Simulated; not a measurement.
Starting cell, CaTiO3 (cubic perovskite):

```yaml
crystal:
  lattice:
    - [3.84096, 0.00000, 0.00000]
    - [0.00000, 3.84096, 0.00000]
    - [0.00000, 0.00000, 3.84096]
  atoms:
    - { symbol: Ca, position: [0.00000, 0.00000, 0.00000] }
    - { symbol: Ti, position: [0.50000, 0.50000, 0.50000] }
    - { symbol: O, position: [0.00000, 0.50000, 0.50000] }
    - { symbol: O, position: [0.50000, 0.50000, 0.00000] }
    - { symbol: O, position: [0.50000, 0.00000, 0.50000] }
```

Scan: atom 5 (O, nearest neighbour Ti at 1.920 Å; its periodic images, 3.8 Å or more away, move with it) is displaced along Cartesian z, direction (0.000, 0.000, 1.000) in Cartesian axes, by s. The other atoms stay.

These are PBEsol (plane waves to 420 eV, PAW, scalar-relativistic) values and carry that method's errors. k mesh 7×7×7 (Γ-centred), Fermi-Dirac smearing 0.05 eV. Energies are smeared free energies. CaTiO3 is run without spin polarisation. CaTiO3 was relaxed with its symmetry unable to fall. This is a high-temperature form of CaTiO3. ΔE is measured from the undisplaced structure.

| s (Å) | ΔE (meV/cell) |
|---|---|
| -0.380 | 220.1 |
| -0.304 | 133.4 |
| -0.228 | withheld |
| -0.152 | 30.2 |
| -0.076 | 7.3 |
| 0.000 | 0.0 |
| 0.076 | 7.3 |
| 0.152 | 30.2 |
| 0.228 | withheld |
| 0.304 | 133.4 |
| 0.380 | 220.1 |

### Question
Fit an even polynomial form (powers 2, 4, 6) to the given rows and predict ΔE at s = -0.228.

### Answer
Least squares on the 9 given rows: ΔE = (1254)·s² + (2370)·s⁴ + (-3449)·s⁶, in meV/cell with s in Å; root-mean-square residual 0.01 meV/cell. At -0.228 the fit gives 71.1 meV/cell; the calculation gives 71.2 meV/cell, so the interpolation is off by -0.1 (-0.1 %). The quadratic term alone would give 65.2 meV/cell.

(A displaced cell: forces are minus the slopes of the energy, force constants its curvatures, and phonons follow from these.)
